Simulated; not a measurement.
WO3:
```cif
data_O9W3
_chemical_formula_sum 'W3 O9'
_space_group_name_H-M_alt 'P6/mmm'
_space_group_IT_number 191
_space_group_name_Hall '-P 6 2'
_cell_length_a 7.38932
_cell_length_b 7.38932
_cell_length_c 3.79952
_cell_angle_alpha 90.000
_cell_angle_beta 90.000
_cell_angle_gamma 120.000
loop_
_atom_site_label
_atom_site_type_symbol
_atom_site_symmetry_multiplicity
_atom_site_Wyckoff_symbol
_atom_site_fract_x
_atom_site_fract_y
_atom_site_fract_z
_atom_site_occupancy
W1 W 3 f 0.00000 0.50000 0.00000 1
O1 O 6 l 0.21456 0.42912 0.00000 1
O2 O 3 g 0.50000 0.50000 0.50000 1
```

Relaxed at zero pressure with plane-wave PAW PBEsol.

Q: The volume is lowered by 3 % and shape and atoms relax at that volume. What pressure results, and how do the axes share the change?

A: 5.9 GPa; a -1.1 %, b -1.1 %, c -0.8 %; the energy rises by 8 meV/atom.

Q: Give the new structure.

A: 
Space group P6/mmm (No. 191); a = b = 7.3073 Å, c = 3.7687 Å, α = β = 90.00°, γ = 120.00°

```json
[
 {"atom": "W", "site": "3f", "symmetry": "mmm", "x": "0.0000", "y": "0.5000", "z": "0.0000"},
 {"atom": "O", "site": "6l", "symmetry": "mm2", "x": "0.2127", "y": "0.4253", "z": "0.0000"},
 {"atom": "O", "site": "3g", "symmetry": "mmm", "x": "0.5000", "y": "0.5000", "z": "0.5000"}
]
```

The phase is kept; no other phase was compared at this pressure.

The workflow started from a Materials Project entry (that database holds measured and hypothetical structures alike); the Crystallography Open Database files this formula in space group No. 191, but the cells were not matched. Its standing as an ambient phase is unchecked. Symmetry was held in the PBEsol relaxation; whether a distortion lowers the energy is not shown. The run is not spin-polarised. No Hubbard U is applied. Scalar-relativistic: spin–orbit coupling is off unless named, which matters more the heavier the elements.

Potentials: the later of the program's two PAW sets.
